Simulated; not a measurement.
Input:

Input:
```yaml
crystal:
  lattice:
    - [3.7951624501, 0.0, 0.0]
    - [-1.8975812251, 3.2867070933, 0.0]
    - [0.0, 0.0, 5.1126971133]
  atoms:
    - { symbol: Ni, position: [0.0, 0.0, 0.0] }
    - { symbol: Te, position: [0.3333333333, 0.6666666667, 0.2519528159] }
    - { symbol: Te, position: [0.6666666667, 0.3333333333, 0.7480471841] }
kpoints:
  mp_grid: { grid: [12, 12, 8] }
  band_path:
    path:
      - [[0.0, 0.0, 0.0], [0.5, 0.0, 0.0], [0.3333333333, 0.3333333333, 0.0], [0.0, 0.0, 0.0], [0.0, 0.0, 0.5], [0.5, 0.0, 0.5], [0.3333333333, 0.3333333333, 0.5], [0.0, 0.0, 0.5]]  # Γ-M-K-Γ-A-L-H-A
      - [[0.5, 0.0, 0.5], [0.5, 0.0, 0.0]]  # L-M
      - [[0.3333333333, 0.3333333333, 0.5], [0.3333333333, 0.3333333333, 0.0]]  # H-K
    npoints: 12
basis: { xc_grid: 2 }
hamiltonian:
  xc: lda
  pseudopotentials: { kind: paw }
scf:
  n_extra_bands: 8
  convergence: { dr2_threshold: 0.0000000001 }
  occupations: { method: gaussian, width: 0.05 }
checkpoint: { write: metal.run }
output:
  forces: true
  stress: true
  eigenvalues: true
  cutoff_correction: 700 eV
  dos:
    e_range: [-15.0, 12.0]
    de: 0.05
    nscf_kmesh: { grid: [19, 19, 12] }
    projected: { site_lists: { cell: [Ni, Te] } }
```

Output (shortened):

```
Pseudopotential: Ni, paw, valence charge 18
Pseudopotential: Te, paw, valence charge 16
Functional definition: SPW92
Crystal: 3 atoms, lattice volume = 63.774 Å³
Basis set: ecut = 420 eV, 1253 PW (Γ), exchange–correlation on 54×54×72 points (8 copies of the dense FFT grid, shifted against one another)
Bands: 33, of which v1, the nominal top of the filled ones, is band 25 counted from 1 (24 counted from 0)
Symmetry: 12 space group operations
Space group: P-3m1 (ITA 164), of the structure as read, at distance tolerance 4.0e-5 Å
k-points: 131 of 1152
SCF iter   1: F=—  HF=-19428.597903 eV  |F-HF|=—  |Δ(HF+E_count)|=         —  Δρ=1.23e-2  dr2=4.69e-2  ethr=1.77e-3  ⟨swp⟩=6.6  Hψ=19098  notcnv=0  defer=107
preconditioner: auto → LDOS
SCF iter   2: F=—  HF=-19428.598458 eV  |F-HF|=—  |Δ(HF+E_count)|=   5.55e-4  Δρ=1.10e-2  dr2=4.10e-2  ethr=9.38e-5  ⟨swp⟩=2.0  Hψ=9345  notcnv=0  defer=349
preconditioner: auto → Kerker (q_TF=auto, 2.620 Å⁻¹)
SCF iter   3: F=—  HF=-19428.590108 eV  |F-HF|=—  |Δ(HF+E_count)|=   8.35e-3  Δρ=3.00e-3  dr2=4.77e-3  ethr=8.21e-5  ⟨swp⟩=2.1  Hψ=5900  notcnv=0  defer=349
SCF iter   4: F=—  HF=-19428.589774 eV  |F-HF|=—  |Δ(HF+E_count)|=   3.34e-4  Δρ=9.96e-4  dr2=1.03e-3  ethr=9.54e-6  ⟨swp⟩=1.0  Hψ=3974  notcnv=0  defer=349
SCF iter   5: F=—  HF=-19428.589622 eV  |F-HF|=—  |Δ(HF+E_count)|=   1.52e-4  Δρ=1.96e-4  dr2=7.55e-5  ethr=2.06e-6  ⟨swp⟩=1.2  Hψ=4011  notcnv=0  defer=349
SCF iter   6: F=—  HF=-19428.589610 eV  |F-HF|=—  |Δ(HF+E_count)|=   1.27e-5  Δρ=8.65e-5  dr2=4.63e-6  ethr=1.51e-7  ⟨swp⟩=2.0  Hψ=5005  notcnv=0  defer=349
SCF iter   7: F=—  HF=-19428.589607 eV  |F-HF|=—  |Δ(HF+E_count)|=   2.51e-6  Δρ=1.78e-5  dr2=5.15e-7  ethr=9.27e-9  ⟨swp⟩=1.6  Hψ=4196  notcnv=0  defer=349
SCF iter   8: F=—  HF=-19428.589607 eV  |F-HF|=—  |Δ(HF+E_count)|=   1.13e-7  Δρ=8.04e-6  dr2=4.74e-8  ethr=1.03e-9  ⟨swp⟩=2.0  Hψ=5113  notcnv=0  defer=349
SCF iter  12: F=-19428.589607 eV  HF=-19428.589607 eV  |F-HF|=7.28e-12  |Δ(HF+E_count)|=  1.46e-11  Δρ=1.05e-7  dr2=5.68e-12  ethr=1.00e-12  ⟨swp⟩=9.0  Hψ=19875  notcnv=0
SCF 1 converged in 12 iterations: F = -19428.589607 eV  dr2 = 5.68e-12
NSCF: frozen V_eff on 111 k-points
NSCF: frozen V_eff on 430 k-points
SCF converged after 12 iterations
Free energy (F): -19428.589607 eV
Harris-Foulkes:  -19428.589607 eV  (|F-HF|=7.28e-12)
Internal energy: -19428.587512 eV  (E = F + TS)
E sigma→0 (E₀):  -19428.588559 eV
Entropy (-TS):   -0.002095 eV (-0.698 meV/atom)
Estimated correction to a cutoff of 700 eV: -0.006843 eV
Fermi energy:    13.228928 eV
--- Per-component energies (eV) ---
  E_band       = -772.083069
  E_kinetic    = 652.540519
  E_local      = -6784.806211  (includes V_loc(G=0)·N_el)
  E_nonlocal   = 31.661414
  E_hartree    = 3473.434762
  E_xc         = -334.755601
  E_vxc        = -322.460115  (∫ρ·V_xc dr)
  E_paw        = -10586.113777  (= ΣΔE_a)
  E_vpaw       = -1295.888169  (= ΣTr[D̂ρ^β])
  E_aug_tail   = -0.000001  (compensation charges beyond the density's cutoff)
  E_ewald      = -5882.340060
  E_core_change = 1.791443  (= ΣΔE_core)
  E_smearing   = -0.002095  (= −TS)
  E_closure    = 0.000000  (closes the sum)
  Σ components = -19428.589607   (vs F -19428.589607, Δ=0.00e0)
  [band-id]    e_kinetic+e_local+e_nonlocal+2·e_hartree+e_vxc+e_vpaw+e_augmentation_tail = -772.083038   (vs E_band -772.083069, Δ=3.12e-5)
--- Forces (eV/Å), atoms counted from 1 ---
  atom   1  Ni     0.00000000     0.00000000     0.00000000
  atom   2  Te     0.00000000     0.00000000     0.00000718
  atom   3  Te     0.00000000     0.00000000    -0.00000718
  max |Σ_I F_I| component: 5.78e-19 eV/Å
--- Stress (GPa, compression-positive) ---
        0.000070       0.000000       0.000000
        0.000000       0.000070       0.000000
        0.000000       0.000000      -0.000771
  P = ⅓ Tr σ = -0.0002 GPa (-0.002 kbar)
--- Band table (eV; the first three rows and the last of 131) ---
  k-point 0: bands = ["-89.5457", "-50.4026", "-50.4026", "-50.3560", "-24.0116", "-24.0116", "-24.0054", "-24.0001", "-23.9800", "-23.9800", "-23.9666", "-23.9666", "-23.9655", "-23.9655", "-1.0993", "2.6900", "6.7364", "9.3351", "9.3351", "10.9139", …
  k-point 1: bands = ["-89.5457", "-50.4026", "-50.4026", "-50.3560", "-24.0108", "-24.0108", "-24.0052", "-24.0003", "-23.9820", "-23.9820", "-23.9672", "-23.9672", "-23.9637", "-23.9637", "-1.0202", "2.3754", "7.1654", "9.3523", "9.3523", "10.9110", …
  k-point 2: bands = ["-89.5457", "-50.4026", "-50.4026", "-50.3559", "-24.0083", "-24.0083", "-24.0046", "-24.0008", "-23.9867", "-23.9867", "-23.9671", "-23.9671", "-23.9616", "-23.9616", "-0.7874", "1.6987", "8.1665", "9.3950", "9.3950", "10.9046", …
  k-point 130: bands = ["-89.5456", "-50.4032", "-50.4032", "-50.3559", "-24.0103", "-24.0103", "-23.9982", "-23.9975", "-23.9848", "-23.9848", "-23.9624", "-23.9615", "-23.9615", "-23.9600", "1.8477", "1.8477", "7.3548", "7.3548", "7.8448", "9.0052", …
```

Cost: around 80 core-seconds (rough) on shared cores.

The workflow started from a Materials Project entry (that database holds measured and hypothetical structures alike); the Crystallography Open Database files this formula in space group No. 164, but the cells were not matched. Whether it is the stable phase at ambient conditions was not checked. The LDA relaxation kept the symmetry of its start; of distortions, only those at the zone centre were tested. The run is not spin-polarised. A crystal of weakly bound layers computed without a dispersion correction: the cell and the soft elastic constants depend strongly on that. Scalar-relativistic: spin–orbit coupling is off unless named, which matters more the heavier the elements.

Potentials: the later of the program's two PAW sets.

The program is a plane-wave DFT code.
